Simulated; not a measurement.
LaMoN₃:
```
LaMoN3
1.0
    2.82518     1.63112     4.59168
   -2.82518     1.63112     4.59168
    0.00000    -3.26224     4.59168
La Mo N
2 2 6
Direct
  0.74212   0.74212   0.74212
  0.24212   0.24212   0.24212
  0.48964   0.48964   0.48964
  0.98964   0.98964   0.98964
  0.81552   0.70795   0.26309
  0.26309   0.81552   0.70795
  0.70795   0.26309   0.81552
  0.76309   0.20795   0.31552
  0.20795   0.31552   0.76309
  0.31552   0.76309   0.20795
```

Tensor components refer to the Cartesian frame of this cell.

Question: Give the high-frequency dielectric tensor and the Born effective charge tensors of the independent atoms from DFPT, PBEsol (plane waves, PAW).

Answer: 
ε∞:
```
16.5  0.00  0.00
0.00  16.5  0.00
0.00  0.00  12.1
```
Z* of atom 1 (La), rows: field, columns: displacement, in e:
```
 4.71  -0.63   0.00
 0.63   4.71   0.00
 0.00   0.00   4.04
```
Z* of atom 3 (Mo), rows: field, columns: displacement, in e:
```
 9.97  -0.83   0.00
 0.83   9.97   0.00
 0.00   0.00   5.26
```
Z* of atom 5 (N), rows: field, columns: displacement, in e:
```
-2.95   0.37   0.13
 0.76  -6.84  -1.67
 0.31  -1.42  -3.10
```

Space group R3c. The first step of the workflow began from a Materials Project structure, measured or hypothetical; the Crystallography Open Database copy checked does not list it. Its standing as an ambient phase is unchecked. The cell was relaxed with PBEsol under the symmetry of its start; phonons on a q-mesh show no instability. The run is not spin-polarised. Scalar-relativistic: spin–orbit coupling is off unless named, which matters more the heavier the elements.

Potentials: the later of the program's two PAW sets.
